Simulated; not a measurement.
LuIr$_{2}$ (cubic Laves (MgCu2 type), Fd-3m) at seven volumes, PBEsol (plane waves, PAW), scaled uniformly. One row is withheld.

```tsv
V (Å³/atom)	P (GPa)
15.529	?
16.041	16.32
16.553	7.47
17.065	0.00
17.577	-6.30
18.088	-11.62
18.600	-16.09
```

**Question.** Fit the shown pressures and predict the withheld one.

**Answer.** Third-order Birch–Murnaghan: P = (3/2)B₀(x^(7/2) − x^(5/2))[1 + (3/4)(B′ − 4)(x − 1)] with x = (V₀/V)^(2/3). Least squares on the six rows gives V₀ = 17.065 Å³/atom, B₀ = 228.3 GPa, B′ = 4.66. At V = 15.529, x = 1.0649 and P = 26.84 GPa. The run itself gave 26.80 GPa.

The workflow started from an entry of the Crystallography Open Database (COD). Whether it is the stable phase at ambient conditions was not checked. The PBEsol relaxation kept the symmetry of its start; whether a distortion lowers the energy is not shown. No spin polarisation was allowed. Scalar-relativistic: spin–orbit coupling is off unless named, which matters more the heavier the elements.

Potentials: the later of the program's two PAW sets.
